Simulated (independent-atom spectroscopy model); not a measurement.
Simulated for a thin foil from relativistic binary-encounter-Bethe cross sections with tabulated yields, Coster-Kronig feeding and branching; no absorption or detector response. Only a fixed set of main lines is modelled (Kα, Kβ; from Sc Lℓ, Lη, Lα, Lβ1-4,6,15, Lγ1-3; from Gd Mα and Mβ, which are rough), and Siegbahn partners within 80 eV are merged at their weighted mean. Lines under 0.5 % are left out. Conditions: 80 keV beam, spectrum up to 20 keV.

Question: Every element of the compound shows at least one peak. Which elements are present, and in what ratio?

```tsv
energy (keV)	relative intensity
1.204	4.5
1.245	1.7
1.379	100.0
1.419	42.7
1.490	5.8
1.709	42.3
1.766	13.2
2.050	56.3
2.127	26.2
7.173	0.89
8.140	19.2
8.266	1.4
9.213	1.5
9.343	7.9
9.362	3.0
9.443	26.1
9.488	1.9
9.651	3.4
10.854	1.3
10.895	1.4
11.071	10.3
11.208	58.3
11.235	1.6
11.248	5.4
11.251	0.84
12.494	8.7
12.942	2.0
```

In this model the signal per atom, relative to the largest, is 0.590 for the peak at 1.379, 1.00 for the peak at 1.709, 0.886 for the peak at 2.050.

Answer: Ta₂Pt₃Se₈. Assignments: 1.204 Se Lℓ, 1.245 Se Lη, 1.379 Se Lα1,2, 1.419 Se Lβ1, 1.490 Se Lβ3,4, 1.709 Ta Mα1,2, 1.766 Ta Mβ, 2.050 Pt Mα1,2, 2.127 Pt Mβ, 7.173 Ta Lℓ, 8.140 Ta Lα1,2, 8.266 Pt Lℓ, 9.213 Ta Lβ4, 9.343 Ta Lβ1, 9.362 Pt Lα2, 9.443 Pt Lα1, 9.488 Ta Lβ3, 9.651 Ta Lβ2,15, 10.854 Pt Lβ4, 10.895 Ta Lγ1, 11.071 Pt Lβ1, 11.208 Se Kα1,2, 11.235 Pt Lβ3, 11.248 Pt Lβ2,15, 11.251 Ta Lγ2,3, 12.494 Se Kβ1,3, 12.942 Pt Lγ1. Intensity over signal per atom gives Se 100.0/0.590 ≈ 170, Ta 42.3/1.00 ≈ 42, Pt 56.3/0.886 ≈ 64, in the ratio 8 : 2 : 3.
